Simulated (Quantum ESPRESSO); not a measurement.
# PSiF3O3: one run as intended and one with a planted mistake

Simulated, not a measurement. The program is pw.x of Quantum ESPRESSO 7.5 (plane-wave density functional theory). The cell is made up: 8 atoms on a quartz lattice with one site empty, with randomly drawn elements, strain and displacements, not relaxed. PseudoDojo standard norm-conserving files (v0.5 for PBE, v0.4.1 for LDA and PBEsol) set the functional; there is no spin polarisation, spin-orbit coupling or dispersion term, and the masses in the input are unused placeholders.

Intended input:

```
&control calculation='scf', pseudo_dir='./dojo.nc.sr.pbe.v0_5.standard.upf', outdir='./o', disk_io='medium', tprnfor=.true., tstress=.true. /
&system ibrav=0, nat=8, ntyp=4, nbnd=30, ecutwfc=84.00895049, nosym=.true., tot_charge=0,
 occupations='smearing', smearing='fd', degauss=0.0018374661
/
&electrons conv_thr=7.350e-09, electron_maxstep=60, /
ATOMIC_SPECIES
F 1.0 F.upf
O 1.0 O.upf
P 1.0 P.upf
Si 1.0 Si.upf
CELL_PARAMETERS angstrom
5.0093 -0.0451 -0.0643
-2.5437 4.3331 0.0456
-0.0709 0.0171 5.6745
ATOMIC_POSITIONS angstrom
P 2.4067 0.0043 3.6628
Si -1.2155 1.9904 1.899
F 1.2924 1.2891 4.4731
O 3.2388 0.6247 2.5656
F 2.8325 2.4702 0.6252
F 0.2391 1.8105 1.1826
O -1.0998 3.1451 3.0929
O 0.6981 3.6682 4.975
K_POINTS automatic
5 5 4 1 1 1
```

The log is shortened where brackets say so; the opening notice, blank lines, dates and the lines on written files are dropped, and the path of the files is cut. It prints rydbergs, bohrs and kilobars, and counts compression as positive stress. Where no state is partly filled, the Fermi energy that it prints is only some level between the filled and the empty states on the mesh, and need not lie in the true gap.

Log of the intended run:

```
     Program PWSCF v.7.5
     Parallel version (MPI & OpenMP), running on       1 processor cores
     Number of MPI processes:                 1
     Threads/MPI process:                     1
     [start-up lines left out]
     bravais-lattice index     =            0
     lattice parameter (alat)  =       9.4674  a.u.
     unit-cell volume          =     826.6565 (a.u.)^3
     number of atoms/cell      =            8
     number of atomic types    =            4
     number of electrons       =        48.00
     number of Kohn-Sham states=           30
     kinetic-energy cutoff     =      84.0090  Ry
     charge density cutoff     =     336.0358  Ry
     scf convergence threshold =      7.3E-09
     mixing beta               =       0.7000
     number of iterations used =            8  plain     mixing
     Exchange-correlation= PBE
                           (   1   4   3   4   0   0   0)
     [axes and pseudopotential details left out]
   Cartesian axes
     site n.     atom                  positions (alat units)
         1        P      tau(   1) = (   0.4803873   0.0008583   0.7311101  )
         2        Si     tau(   2) = (  -0.2426189   0.3972921   0.3790483  )
         3        F      tau(   3) = (   0.2579684   0.2573097   0.8928494  )
         4        O      tau(   4) = (   0.6464779   0.1246927   0.5121044  )
         5        F      tau(   5) = (   0.5653788   0.4930622   0.1247925  )
         6        F      tau(   6) = (   0.0477254   0.3613833   0.2360519  )
         7        O      tau(   7) = (  -0.2195247   0.6277750   0.6173557  )
         8        O      tau(   8) = (   0.1393437   0.7321880   0.9930307  )
     number of k points=    50  Fermi-Dirac smearing, width (Ry)=  0.0018
                       cart. coord. in units 2pi/alat
        k(    1) = (   0.1030135   0.1749233   0.1111203), wk =   0.0400000
        k(    2) = (   0.1058412   0.1742601   0.3318782), wk =   0.0400000
     [further k points left out]
     Dense  grid:    86037 G-vectors     FFT dimensions: (  60,  60,  64)
     Estimated max dynamical RAM per process >     108.88 MB
     Initial potential from superposition of free atoms
     starting charge      47.9992, renormalised to      48.0000
     Starting wfcs are   32 randomized atomic wfcs
     total cpu time spent up to now is       10.4 secs
     per-process dynamical memory:    85.5 Mb
     Self-consistent Calculation
     iteration #  1     ecut=    84.01 Ry     beta= 0.70
     Davidson diagonalization with overlap
     ethr =  1.00E-02,  avg # of iterations =  3.0
     total cpu time spent up to now is       43.1 secs
     total energy              =    -268.98051444 Ry
     estimated scf accuracy    <       1.73814535 Ry
     iteration #  2     ecut=    84.01 Ry     beta= 0.70
     Davidson diagonalization with overlap
     ethr =  3.62E-03,  avg # of iterations =  3.0
     total cpu time spent up to now is       81.6 secs
     total energy              =    -268.88479359 Ry
     estimated scf accuracy    <       4.00133001 Ry
     [iterations 3 to 10 left out]
     iteration # 11     ecut=    84.01 Ry     beta= 0.70
     Davidson diagonalization with overlap
     ethr =  7.51E-10,  avg # of iterations =  2.6
     total cpu time spent up to now is      359.4 secs
     total energy              =    -269.78563534 Ry
     estimated scf accuracy    <       0.00000015 Ry
     iteration # 12     ecut=    84.01 Ry     beta= 0.70
     Davidson diagonalization with overlap
     ethr =  3.13E-10,  avg # of iterations =  2.0
     total cpu time spent up to now is      378.0 secs
     End of self-consistent calculation
     [lines on levels left out]
     the Fermi energy is     2.8003 ev
!    total energy              =    -269.78563535 Ry
     estimated scf accuracy    <          5.3E-09 Ry
     smearing contrib. (-TS)   =       0.00000000 Ry
     internal energy E=F+TS    =    -269.78563535 Ry
     The total energy is F=E-TS. E is the sum of the following terms:
     one-electron contribution =    -153.05133053 Ry
     hartree contribution      =      99.60413506 Ry
     xc contribution           =     -65.44732239 Ry
     ewald contribution        =    -150.89111748 Ry
     convergence has been achieved in  12 iterations
     Forces acting on atoms (cartesian axes, Ry/au):
     atom    1 type  3   force =    -0.01943102   -0.14939282    0.36376758
     atom    2 type  4   force =     0.04905703    0.10970928   -0.11178740
     atom    3 type  1   force =     0.08716569   -0.12193993   -0.12083012
     atom    4 type  2   force =     0.00744696    0.01078122   -0.05729867
     atom    5 type  1   force =     0.04479578   -0.02948799    0.07775734
     atom    6 type  1   force =    -0.06808154   -0.01715458    0.06072563
     atom    7 type  2   force =     0.02462881    0.06254522   -0.01041963
     atom    8 type  2   force =    -0.12558171    0.13493961   -0.20191474
     Total force =     0.565154     Total SCF correction =     0.000195
     Computing stress (Cartesian axis) and pressure
          total   stress  (Ry/bohr**3)                   (kbar)     P=     -100.89
  -0.00064529   0.00042673  -0.00030246          -94.92       62.77      -44.49
   0.00042673  -0.00051397  -0.00017963           62.77      -75.61      -26.42
  -0.00030246  -0.00017963  -0.00089828          -44.49      -26.42     -132.14
     init_run     :     10.09s CPU     10.28s WALL (       1 calls)
     electrons    :    364.18s CPU    367.66s WALL (       1 calls)
     forces       :      3.86s CPU      3.92s WALL (       1 calls)
     stress       :     15.07s CPU     15.16s WALL (       1 calls)
     [timing details left out]
     PWSCF        :   6m33.38s CPU   6m37.37s WALL
     JOB DONE.
```

A second run has one planted mistake: the cell and the positions are scaled by a wrong factor. The input lines that differ, file-writing options aside:

```
- 5.0093 -0.0451 -0.0643
+ 5.0679 -0.0456 -0.0651
- -2.5437 4.3331 0.0456
+ -2.5735 4.3838 0.0461
- -0.0709 0.0171 5.6745
+ -0.0717 0.0173 5.7409
- P 2.4067 0.0043 3.6628
+ P 2.4349 0.0044 3.7057
- Si -1.2155 1.9904 1.899
+ Si -1.2297 2.0137 1.9212
- F 1.2924 1.2891 4.4731
+ F 1.3075 1.3042 4.5254
- O 3.2388 0.6247 2.5656
+ O 3.2767 0.632 2.5956
- F 2.8325 2.4702 0.6252
+ F 2.8656 2.4991 0.6325
- F 0.2391 1.8105 1.1826
+ F 0.2419 1.8317 1.1964
- O -1.0998 3.1451 3.0929
+ O -1.1127 3.1819 3.1291
- O 0.6981 3.6682 4.975
+ O 0.7063 3.7111 5.0332
```

Its log:

```
     Program PWSCF v.7.5
     Parallel version (MPI & OpenMP), running on       1 processor cores
     Number of MPI processes:                 1
     Threads/MPI process:                     1
     [start-up lines left out]
     bravais-lattice index     =            0
     lattice parameter (alat)  =       9.5781  a.u.
     unit-cell volume          =     856.0159 (a.u.)^3
     number of atoms/cell      =            8
     number of atomic types    =            4
     number of electrons       =        48.00
     number of Kohn-Sham states=           30
     kinetic-energy cutoff     =      84.0090  Ry
     charge density cutoff     =     336.0358  Ry
     scf convergence threshold =      7.3E-09
     mixing beta               =       0.7000
     number of iterations used =            8  plain     mixing
     Exchange-correlation= PBE
                           (   1   4   3   4   0   0   0)
     [axes and pseudopotential details left out]
   Cartesian axes
     site n.     atom                  positions (alat units)
         1        P      tau(   1) = (   0.4803963   0.0008681   0.7311203  )
         2        Si     tau(   2) = (  -0.2426150   0.3972952   0.3790453  )
         3        F      tau(   3) = (   0.2579647   0.2573136   0.8928439  )
         4        O      tau(   4) = (   0.6464802   0.1246912   0.5121018  )
         5        F      tau(   5) = (   0.5653718   0.4930627   0.1247898  )
         6        F      tau(   6) = (   0.0477259   0.3613873   0.2360451  )
         7        O      tau(   7) = (  -0.2195314   0.6277765   0.6173593  )
         8        O      tau(   8) = (   0.1393503   0.7321857   0.9930309  )
     number of k points=    50  Fermi-Dirac smearing, width (Ry)=  0.0018
                       cart. coord. in units 2pi/alat
        k(    1) = (   0.1030136   0.1749248   0.1111194), wk =   0.0400000
        k(    2) = (   0.1058434   0.1742645   0.3318766), wk =   0.0400000
     [further k points left out]
     Dense  grid:    89027 G-vectors     FFT dimensions: (  60,  60,  64)
     Estimated max dynamical RAM per process >     111.93 MB
     Initial potential from superposition of free atoms
     starting charge      47.9992, renormalised to      48.0000
     Starting wfcs are   32 randomized atomic wfcs
     total cpu time spent up to now is       13.8 secs
     per-process dynamical memory:    85.2 Mb
     Self-consistent Calculation
     iteration #  1     ecut=    84.01 Ry     beta= 0.70
     Davidson diagonalization with overlap
     ethr =  1.00E-02,  avg # of iterations =  3.0
     total cpu time spent up to now is       62.6 secs
     total energy              =    -268.94101334 Ry
     estimated scf accuracy    <       1.75590396 Ry
     iteration #  2     ecut=    84.01 Ry     beta= 0.70
     Davidson diagonalization with overlap
     ethr =  3.66E-03,  avg # of iterations =  3.0
     total cpu time spent up to now is      105.7 secs
     total energy              =    -268.73325621 Ry
     estimated scf accuracy    <       4.61627736 Ry
     [iterations 3 to 10 left out]
     iteration # 11     ecut=    84.01 Ry     beta= 0.70
     Davidson diagonalization with overlap
     ethr =  1.05E-09,  avg # of iterations =  2.1
     total cpu time spent up to now is      359.1 secs
     total energy              =    -269.76285545 Ry
     estimated scf accuracy    <       0.00000017 Ry
     iteration # 12     ecut=    84.01 Ry     beta= 0.70
     Davidson diagonalization with overlap
     ethr =  3.48E-10,  avg # of iterations =  2.0
     total cpu time spent up to now is      381.4 secs
     End of self-consistent calculation
     [lines on levels left out]
     the Fermi energy is     2.3771 ev
!    total energy              =    -269.76285547 Ry
     estimated scf accuracy    <          4.1E-09 Ry
     smearing contrib. (-TS)   =       0.00000000 Ry
     internal energy E=F+TS    =    -269.76285547 Ry
     The total energy is F=E-TS. E is the sum of the following terms:
     one-electron contribution =    -155.92290370 Ry
     hartree contribution      =     100.61267596 Ry
     xc contribution           =     -65.30572504 Ry
     ewald contribution        =    -149.14690270 Ry
     convergence has been achieved in  12 iterations
     Forces acting on atoms (cartesian axes, Ry/au):
     atom    1 type  3   force =    -0.00700604   -0.14588758    0.33846212
     atom    2 type  4   force =     0.04707016    0.10588518   -0.10559583
     atom    3 type  1   force =     0.08790044   -0.12059521   -0.11823835
     atom    4 type  2   force =     0.00078524    0.01676482   -0.04601223
     atom    5 type  1   force =     0.05511615   -0.03571703    0.09024927
     atom    6 type  1   force =    -0.08475940   -0.01376737    0.06686567
     atom    7 type  2   force =     0.03135807    0.05783255   -0.01645628
     atom    8 type  2   force =    -0.13046462    0.13548464   -0.20927439
     Total force =     0.554247     Total SCF correction =     0.000212
     Computing stress (Cartesian axis) and pressure
          total   stress  (Ry/bohr**3)                   (kbar)     P=     -126.96
  -0.00080726   0.00036589  -0.00027671         -118.75       53.82      -40.71
   0.00036589  -0.00069524  -0.00013193           53.82     -102.27      -19.41
  -0.00027671  -0.00013193  -0.00108673          -40.71      -19.41     -159.86
     init_run     :     13.45s CPU     13.70s WALL (       1 calls)
     electrons    :    343.52s CPU    367.60s WALL (       1 calls)
     forces       :      4.53s CPU      4.61s WALL (       1 calls)
     stress       :     17.13s CPU     17.23s WALL (       1 calls)
     [timing details left out]
     PWSCF        :   6m18.88s CPU   6m45.77s WALL
     JOB DONE.
```

```
                                            intended run  run with the mistake
                          free energy (eV)     -3670.621             -3670.311
                    smearing term -TS (eV)        0.0000                0.0000
                            pressure (GPa)        -10.09                -12.70
            largest force component (eV/Å)         9.353                 8.702
largest change of a force component (eV/Å)                               0.651
                                iterations            12                    12
```

For scale, a rerun of the intended cell at a cutoff of 1437 eV and k mesh 7 x 7 x 6 moved values by no more than 0.003 eV in energy, 0.02 GPa in stress and 0.002 eV/Å in force.